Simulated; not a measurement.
Geometry optimisation: input, command and trajectory.

```yaml
crystal:
  lattice:
    - [-3.2454089956, 3.2454089956, 3.2454089956]
    - [3.2454089956, -3.2454089956, 3.2454089956]
    - [3.2454089956, 3.2454089956, -3.2454089956]
  atoms:
    - { symbol: Sn, position: [0.5, 0.5, 0.5] }
    - { symbol: Sn, position: [0.0, 0.0, 0.5] }
    - { symbol: Sn, position: [0.0, 0.5, 0.0] }
    - { symbol: Zr, position: [0.5, 0.0, 0.0] }
    - { symbol: Ru, position: [0.5, 0.5, 0.0] }
    - { symbol: Ru, position: [0.0, 0.0, 0.0] }
    - { symbol: Ru, position: [0.0, 0.5, 0.5] }
    - { symbol: Ru, position: [0.5, 0.0, 0.5] }
basis:
  ecutwfc: 420
kpoints:
  mp_grid: { grid: [8, 8, 8] }
hamiltonian:
  xc: pbe
scf:
  occupations: { method: gaussian, width: 0.1 }
output:
  forces: true
  stress: true
  eigenvalues: true
relax:
  adjacent_minimum: "off"
  f_tol: 0.015
  max_steps: 60
  cell: { stress_tol: 0.15 }
```

```bash
dft run input.yaml --threads 1 --pin off --max-ram 2560MiB --backend cpu --events-out ev --progress --plain --runs-dir out
```

Level of theory: DFT PBE, scalar-relativistic, plane waves, PAW.

Of 5 frames 5 are shown, positions in Å and forces in eV/Å; the SCF threshold varies from step to step. Steps run on the plane waves of an earlier cell, with a Pulay correction in the pressure. The basis is chosen afresh for the last frame, the zero of the energies, and at times for earlier ones too; energy and pressure step there, also at an unchanged geometry. The mark taken_back stands on steps that the optimiser undid.

```xyz
8
Lattice="-3.2454 3.2454 3.2454 3.2454 -3.2454 3.2454 3.2454 3.2454 -3.2454" Properties=species:S:1:pos:R:3:forces:R:3 pbc="T T T" step=1 free_energy_over_end_meV_per_atom=1.90 pressure_GPa=-2.51
Sn    1.6227    1.6227    1.6227    0.0000    0.0000    0.0000
Sn    1.6227    1.6227   -1.6227    0.0000    0.0000    0.0000
Sn    1.6227   -1.6227    1.6227    0.0000    0.0000    0.0000
Zr   -1.6227    1.6227    1.6227    0.0000    0.0000    0.0000
Ru    0.0000    0.0000    3.2454    0.0000    0.0000    0.0000
Ru    0.0000    0.0000    0.0000    0.0000    0.0000    0.0000
Ru    3.2454    0.0000    0.0000    0.0000    0.0000    0.0000
Ru    0.0000    3.2454    0.0000    0.0000    0.0000    0.0000
8
Lattice="-3.1930 3.1930 3.1930 3.1930 -3.1930 3.1930 3.1930 3.1930 -3.1930" Properties=species:S:1:pos:R:3:forces:R:3 pbc="T T T" step=2 free_energy_over_end_meV_per_atom=11.54 pressure_GPa=6.94 taken_back
Sn    1.5965    1.5965    1.5965    0.0000    0.0000    0.0000
Sn    1.5965    1.5965   -1.5965    0.0000    0.0000    0.0000
Sn    1.5965   -1.5965    1.5965    0.0000    0.0000    0.0000
Zr   -1.5965    1.5965    1.5965    0.0000    0.0000    0.0000
Ru    0.0000    0.0000    3.1930    0.0000    0.0000    0.0000
Ru    0.0000    0.0000    0.0000    0.0000    0.0000    0.0000
Ru    3.1930    0.0000    0.0000    0.0000    0.0000    0.0000
Ru    0.0000    3.1930    0.0000    0.0000    0.0000    0.0000
8
Lattice="-3.2312 3.2312 3.2312 3.2312 -3.2312 3.2312 3.2312 3.2312 -3.2312" Properties=species:S:1:pos:R:3:forces:R:3 pbc="T T T" step=3 free_energy_over_end_meV_per_atom=-0.12 pressure_GPa=-0.17
Sn    1.6156    1.6156    1.6156    0.0000    0.0000    0.0000
Sn    1.6156    1.6156   -1.6156    0.0000    0.0000    0.0000
Sn    1.6156   -1.6156    1.6156    0.0000    0.0000    0.0000
Zr   -1.6156    1.6156    1.6156    0.0000    0.0000    0.0000
Ru    0.0000    0.0000    3.2312    0.0000    0.0000    0.0000
Ru    0.0000    0.0000    0.0000    0.0000    0.0000    0.0000
Ru    3.2312    0.0000    0.0000    0.0000    0.0000    0.0000
Ru    0.0000    3.2312    0.0000    0.0000    0.0000    0.0000
8
Lattice="-3.2302 3.2302 3.2302 3.2302 -3.2302 3.2302 3.2302 3.2302 -3.2302" Properties=species:S:1:pos:R:3:forces:R:3 pbc="T T T" step=4 free_energy_over_end_meV_per_atom=-0.14 pressure_GPa=0.00
Sn    1.6151    1.6151    1.6151    0.0000    0.0000    0.0000
Sn    1.6151    1.6151   -1.6151    0.0000    0.0000    0.0000
Sn    1.6151   -1.6151    1.6151    0.0000    0.0000    0.0000
Zr   -1.6151    1.6151    1.6151    0.0000    0.0000    0.0000
Ru    0.0000    0.0000    3.2302    0.0000    0.0000    0.0000
Ru    0.0000    0.0000    0.0000    0.0000    0.0000    0.0000
Ru    3.2302    0.0000    0.0000    0.0000    0.0000    0.0000
Ru    0.0000    3.2302    0.0000    0.0000    0.0000    0.0000
8
Lattice="-3.2302 3.2302 3.2302 3.2302 -3.2302 3.2302 3.2302 3.2302 -3.2302" Properties=species:S:1:pos:R:3:forces:R:3 pbc="T T T" step=5 free_energy_over_end_meV_per_atom=0.00 pressure_GPa=0.00
Sn    1.6151    1.6151    1.6151    0.0000    0.0000    0.0000
Sn    1.6151    1.6151   -1.6151    0.0000    0.0000    0.0000
Sn    1.6151   -1.6151    1.6151    0.0000    0.0000    0.0000
Zr   -1.6151    1.6151    1.6151    0.0000    0.0000    0.0000
Ru    0.0000    0.0000    3.2302    0.0000    0.0000    0.0000
Ru    0.0000    0.0000    0.0000    0.0000    0.0000    0.0000
Ru    3.2302    0.0000    0.0000    0.0000    0.0000    0.0000
Ru    0.0000    3.2302    0.0000    0.0000    0.0000    0.0000
```

It took 72 s on 1 thread of Arm Neoverse V2, on a shared host, peak memory 0.56 GiB.